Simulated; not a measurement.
**Calculated with an electronic-structure code: CaAu₂S₂, molecular dynamics**

Launch command:

```bash
dft run input.yaml --threads 2 --pin off --max-ram 2560MiB --backend cpu --events-out ev --progress --plain --runs-dir out
```

input.yaml:

```yaml
crystal:
  lattice:
    - [0.00105306, 3.34210625, 0.01749353]
    - [3.29183813, 0.00105306, -0.01595045]
    - [1.66240584, 1.65407554, -3.25982504]
  atoms:
    - { symbol: Ca, position: [0.399455, 0.619003, 0.753798] }
    - { symbol: Ca, position: [0.630696, 0.364875, 0.235914] }
    - { symbol: Au, position: [0.991181, 0.543542, 0.494747] }
    - { symbol: Au, position: [0.494026, 0.999088, 0.009581] }
    - { symbol: Au, position: [0.000738, 0.992628, 0.506102] }
    - { symbol: Au, position: [0.981737, 0.983874, 0.998384] }
    - { symbol: S, position: [0.124921, 0.387474, 0.265421] }
    - { symbol: S, position: [0.388428, 0.140185, 0.703434] }
    - { symbol: S, position: [0.852691, 0.625755, 0.761594] }
    - { symbol: S, position: [0.615523, 0.853575, 0.241286] }
kpoints:
  mp_grid: { grid: [3, 3, 3] }
magnetization:
  spin_polarized: false
scf:
  occupations: { method: fermi_dirac, width: 0.05 }
  max_iter: 80
hamiltonian:
  pseudopotentials: { kind: paw }
  xc: pbe
basis:
  ecutwfc: 420
md:
  timestep: 1.0
  n_steps: 8
  ensemble: nvt_nose_hoover
  temperature: 2000.0
  initial_velocities: maxwell_boltzmann
  seed: 357601
```

Origin of the cell: a cell with some sites substituted, so it need not be a known compound.

Output (shortened):

```
Warning: md: disabling space-group detection — thermal motion breaks the input geometry's symmetry, so no spatial operation reduces the k-mesh or symmetrises the density; time reversal is kep […]
Pseudopotentials: kind: paw
Pseudopotential: Ca, paw, valence charge 10, recommended cutoff 420 eV (normal), Ca.paw
Pseudopotential: Au, paw, valence charge 19, recommended cutoff 420 eV (normal), Au.paw
Pseudopotential: S, paw, valence charge 6, recommended cutoff 420 eV (normal), S.paw
Functional definition: PBE
  exchange = pbe_x(kappa = kappa, mu = beta*pi^2/3)
  correlation = pbe_c(beta = beta)
Crystal: 10 atoms, lattice volume = 35.870 Å³
Basis set: ecut = 420 eV, 709 PW (Γ), exchange–correlation on 48×48×54 points (8 copies of the dense FFT grid, shifted against one another)
Bands: 72, of which v1, the nominal top of the filled ones, is band 60 counted from 1 (59 counted from 0)
Symmetry: 1 space group operations
[… 7 lines left out …]
Initial density: superposition of atomic densities (neutral atoms: chi_scale 0, normalization atom), corrected by the library's trained network
Functional: x = pbe(κ = 0.804, μ = 0.219515), c = pbe(β = 0.066725)
SCF iter   1: F=—  HF=-60126.323266 eV  Δρ=3.18e0  dr2=3.71e3  defer=33
SCF iter   2: F=—  HF=-59479.703485 eV  Δρ=1.98e0  dr2=2.06e3  defer=130
SCF iter   3: F=—  HF=-58886.227285 eV  Δρ=5.63e-1  dr2=5.46e1  defer=86
SCF iter   4: F=—  HF=-58868.634187 eV  Δρ=1.28e-1  dr2=4.86e0  defer=65
SCF iter   5: F=—  HF=-58867.177662 eV  Δρ=3.18e-2  dr2=2.54e-1  defer=53
SCF iter   6: F=—  HF=-58867.148754 eV  Δρ=9.53e-3  dr2=2.16e-2  defer=55
SCF iter   7: F=—  HF=-58867.145573 eV  Δρ=2.12e-3  dr2=1.28e-3  defer=52
SCF iter   8: F=—  HF=-58867.145191 eV  Δρ=6.85e-4  dr2=1.34e-4  defer=50
SCF iter   9: F=—  HF=-58867.145139 eV  Δρ=1.64e-4  dr2=7.54e-6  defer=50
SCF iter  10: F=—  HF=-58867.145089 eV  Δρ=3.21e-5  dr2=2.27e-7  defer=49
SCF iter  11: F=-58867.145089 eV  HF=-58867.145089 eV  Δρ=5.33e-6  dr2=6.57e-9
md step     0: t =     0.00 fs  T =  2000.0 K  F+E_penalty+E_count = -58867.145089 eV  E_kin = 2.326680 eV  conserved = -58864.818409 eV  (11 SCF iters)
md step     1: t =     1.00 fs  T = 69142.4 K  F+E_penalty+E_count = -58953.325699 eV  E_kin = 80.436064 eV  conserved = -58872.822049 eV  (7 SCF iters)
md step     2: t =     2.00 fs  T = 186857.2 K  F+E_penalty+E_count = -59100.317628 eV  E_kin = 217.378475 eV  conserved = -58881.431759 eV  (8 SCF iters)
md step     3: t =     3.00 fs  T = 228854.2 K  F+E_penalty+E_count = -59160.811406 eV  E_kin = 266.235278 eV  conserved = -58886.698974 eV  (8 SCF iters)
md step     4: t =     4.00 fs  T = 148813.1 K  F+E_penalty+E_count = -59074.021700 eV  E_kin = 173.120207 eV  conserved = -58882.987475 eV  (9 SCF iters)
md step     5: t =     5.00 fs  T = 34119.5 K  F+E_penalty+E_count = -58931.803633 eV  E_kin = 39.692566 eV  conserved = -58868.012244 eV  (8 SCF iters)
md step     6: t =     6.00 fs  T = 72599.1 K  F+E_penalty+E_count = -58987.210503 eV  E_kin = 84.457432 eV  conserved = -58874.765240 eV  (8 SCF iters)
md step     7: t =     7.00 fs  T = 186984.6 K  F+E_penalty+E_count = -59146.779390 eV  E_kin = 217.526677 eV  conserved = -58891.131024 eV  (8 SCF iters)
md step     8: t =     8.00 fs  T = 179170.0 K  F+E_penalty+E_count = -59146.911241 eV  E_kin = 208.435610 eV  conserved = -58884.222427 eV  (8 SCF iters)
SCF 9 converged in 8 iterations: F = -59146.911241 eV  dr2 = 2.42e-8
NSCF: frozen V_eff on 14 k-points
the band table was solved once a step of the walk had ended and its energy, with any forces and stress, was formed, with the checks that follow a solve (4824 applications of the Hamiltonian). They found nothing against the state; […]
[… 26 lines left out …]
  atom   4  Au     6.374195   148.305993  -162.054208
  atom   5  Au   -96.784418   -12.771802   -58.481046
  atom   6  Au    18.383129   -93.884119   -60.229307
  atom   7  S      5.217969    17.431218   146.303953
  atom   8  S      9.289950   -49.586599   214.770545
  atom   9  S     -1.149348     2.576370    -9.638856
  atom  10  S     -8.521631   -21.283122    12.053920
  max |Σ_I F_I| component: 3.16e-4 eV/Å
--- MD trajectory: 8 steps, t = 0.0 → 8.0 fs ---
  final state: T = 179170.0 K   F+E_penalty+E_count = -59146.911241 eV   E_kin = 208.435610 eV
  conserved energy: peak-to-peak 2.631e1 eV (2.631e0 eV/atom) over 8.0 fs
```

The calculation finished and met its thresholds.

The input was spoiled on purpose: a lattice far too small.

Time: 19 s on 2 threads of Intel(R) Xeon(R) Platinum 8559C (Emerald Rapids), on a shared host, peak memory 0.41 GiB, from the program's own first density.
